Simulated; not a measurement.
The relaxed structure here is a generated cell of NbP: the first start was made by a random draw of sites in a space group, and the end was not matched to a known phase here, so it may be hypothetical.

One stationary structure of NbP. Level of theory: PBE (plane waves to 420 eV, PAW, scalar-relativistic).

```
CELL_PARAMETERS angstrom
      3.10991     0.00000     0.00000
      0.00000     3.10991     0.00000
      0.00000     0.00000     3.10991
ATOMIC_POSITIONS crystal
  Nb 0.50000 0.50000 0.50000
  P  0.00000 0.00000 0.00000
```

Task: Determine the symmetry and give the standard cell with its independent sites.

Result: Space group Pm-3m (No. 221); a = b = c = 3.110 Å, α = β = γ = 90.00°

| atom | site | symmetry | x | y | z |
|---|---|---|---|---|---|
| Nb | 1b | m-3m | 0.5000 | 0.5000 | 0.5000 |
| P | 1a | m-3m | 0.0000 | 0.0000 | 0.0000 |

This is the CsCl type.

Task: Give the shortest distances between elements (the closest pairs, up to four, under 3.6 Å).

Result: Nb–P 2.69 Å; P–P 3.11 Å; Nb–Nb 3.11 Å.

The volume per atom is 15.04 Å³, the band gap is zero (metallic) and the density of states at the Fermi level comes out as about 0.45 states/eV/atom (0.05 eV Fermi–Dirac broadening, 15×15×15 k-mesh).

No spin polarisation in the result.

The run could not lose the symmetry of its start: the end is stationary, and may be a saddle point rather than a minimum.
